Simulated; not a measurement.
An input for a plane-wave PAW code:

```yaml
crystal:
  lattice:
    - [0.0, 3.9064706006, 3.9064706006]
    - [3.9064706006, 0.0, 3.9064706006]
    - [3.9064706006, 3.9064706006, 0.0]
  atoms:
    - { symbol: Fr, position: [0.0, 0.0, 0.0] }
    - { symbol: Cl, position: [0.25, 0.25, 0.25] }
basis:
  ecutwfc: 600
  ecutrho_ratio: 5
kpoints:
  mp_grid: { grid: [6, 6, 6] }
hamiltonian:
  xc: pbesol
scf:
  occupations: { method: gaussian, width: 0.05 }
output:
  forces: true
  stress: true
  eigenvalues: true
```

Launched as:
```sh
dft run input.yaml --threads 4 --pin off --max-ram 4096MiB --backend cpu --events-out ev --progress --plain --runs-dir out
```

The start was a prototype's sites filled with these elements, not a measured cell.

Question: Predict the main results.

Answer: Pressure 0.0 GPa, gap on the mesh 4.05 eV (PBEsol, scalar-relativistic).

The output:

```
Pseudopotentials: kind: paw
Pseudopotential: Fr, paw, valence charge 19, recommended cutoff 480 eV (normal), Fr.paw
Pseudopotential: Cl, paw, valence charge 7, recommended cutoff 420 eV (normal), Cl.paw
Crystal: 2 atoms, lattice volume = 119.229 Å³
Basis set: ecut = 600 eV, 3943 PW (Γ), exchange–correlation on 100×100×100 points (8 copies of the dense FFT grid, shifted against one another)
Bands: 17, of which v1, the nominal top of the filled ones, is band 13 counted from 1 (12 counted from 0)
Symmetry: 24 space group operations
Space group: F-43m (ITA 216), of the structure as read, at distance tolerance 4.9e-5 Å
k-points: 16 of 216 (time reversal used)
Initial density: superposition of atomic densities (chi_scale 0.1, normalization cell, long waves kept (reshape's long-wave potential 0.00 eV rms))
Initial wavefunctions: pseudopotential atomic-orbital guess
Functional: x = pbesol(κ = 0.804, μ = 0.12346), c = pbesol(β = 0.046)
```

SCF trace (energy estimate counted from the last row):
| iteration | ΔE (eV) | density residual (eV) |
| --- | --- | --- |
| 1 | -1.793 | 4.83e0 |
| 2 | -0.128 | 5.00e-1 |
| 3 | 0.015 | 3.03e-2 |
| 4 | 2.6e-03 | 1.83e-3 |
| 5 | -1.4e-05 | 4.75e-5 |
| 6 | 0.000 | 7.22e-8 |
| 7 | 0.000 | 2.21e-9 |

```
SCF 1 converged in 7 iterations: F = -15609.132868 eV  dr2 = 2.21e-9
SCF converged after 7 iterations
Free energy (F): -15609.132868 eV
E sigma→0 (E₀):  -15609.132868 eV
Fermi energy:    2.537671 eV
--- Per-component energies (eV) ---
  E_band       = -584.623117
  E_kinetic    = 420.057465
  E_local      = -3552.719027  (includes V_loc(G=0)·N_el)
  E_nonlocal   = 393.500574
  E_hartree    = 1425.975577
  E_xc         = -686.959006
  E_vxc        = -291.059752  (∫ρ·V_xc dr)
  E_paw        = -11680.414646  (= ΣΔE_a)
  E_vpaw       = -406.353615  (= ΣTr[D̂ρ^β])
  E_aug_tail   = 0.000192  (compensation charges beyond the density's cutoff)
  E_ewald      = -1928.852298
  E_core_change = 0.278299  (= ΣΔE_core)
  E_smearing   =  0.000000  (= −TS)
--- Forces (eV/Å), atoms counted from 1 ---
  atom   1  Fr     0.00000000     0.00000000     0.00000000
  atom   2  Cl     0.00000000     0.00000000     0.00000000
--- Stress (GPa, compression-positive) ---
        0.012725       0.000000       0.000000
        0.000000       0.012725       0.000000
        0.000000       0.000000       0.012725
  P = ⅓ Tr σ = 0.0127 GPa (0.127 kbar)
```

It took roughly 5 core-seconds on a shared host.

Absolute energies hang on the potentials; compare differences alone.

Semilocal functionals underestimate band gaps, commonly by a third or more. These numbers lack spin–orbit coupling.
